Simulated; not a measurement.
## Be2ZnSO3 (Cm) at 3 levels of theory

One geometry, relaxed with PBE; plane waves with PAW potentials, scalar-relativistic. No spin polarisation. Gaps are the least over mesh and band path; pressure is positive in compression, and isn't given for hybrids.

```yaml
crystal:
  lattice:
    - [2.64377, -3.34990, -0.02397]
    - [2.64377, 3.34990, -0.02397]
    - [-1.36358, 0.00000, 5.53736]
  atoms:
    - { symbol: Be, position: [0.41710, 0.01131, 0.54766] }
    - { symbol: Be, position: [0.01131, 0.41710, 0.54766] }
    - { symbol: Zn, position: [0.66096, 0.66096, 0.88046] }
    - { symbol: S, position: [0.78080, 0.78080, 0.28963] }
    - { symbol: O, position: [0.72698, 0.28830, 0.67520] }
    - { symbol: O, position: [0.28830, 0.72698, 0.67520] }
    - { symbol: O, position: [0.11455, 0.11455, 0.38420] }
```

| level | cutoff (eV) | k mesh | gap (eV) | pressure (GPa) |
| --- | --- | --- | --- | --- |
| PBE | 420 | 6×6×4 | 2.52 | 0.0 |
| r2SCAN | 500 | 6×6×4 | 2.89 | -2.9 |
| HSE06 | 420 | 4×4×4 | 3.97 | - |

It was reached by relaxing an invented guess, and it needn't be the stable form of this composition.

Timing: 5 of the runs behind this (inputs of 7 atoms; 1 unconverged or failed) lasted 68 s to 5.7 min of wall time each (median 1.8 min), on one thread of Intel Xeon 6975P-C (Granite Rapids). Of these: PBE cell relaxation, 68 s; HSE06 single point, 5.7 min. Each time covers all that its run computed. The hosts were shared, and the program was a development build.
